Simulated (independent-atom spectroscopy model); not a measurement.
Simulated ion backscattering from a thin film (Rutherford cross sections with L'Ecuyer screening, mean atomic weights, no energy loss or resonances); ideal resolution, and atoms about as light as the ion give no peak. Conditions: 1.5 MeV ⁴He ions, scattering angle 165°.

Problem. Which composition gives this spectrum?

```
energy (keV)  relative intensity
         853                 6.8
        1287                24.1
        1359               100.0
```

In this model the signal per atom, relative to the largest, is 0.0453 for the peak at 853, 0.482 for the peak at 1287, 1.00 for the peak at 1359.

A. Tb₂Si₃Rh
B. TbSi₂Rh₂
C. Tb₂Si₅Rh₃
D. TbSi₂Rh₃

Solution. A. Assignments: 853 Si, 1287 Rh, 1359 Tb. Intensity over signal per atom gives Si 6.8/0.0453 ≈ 150, Rh 24.1/0.482 ≈ 50, Tb 100.0/1.00 ≈ 100, in the ratio 3 : 1 : 2.
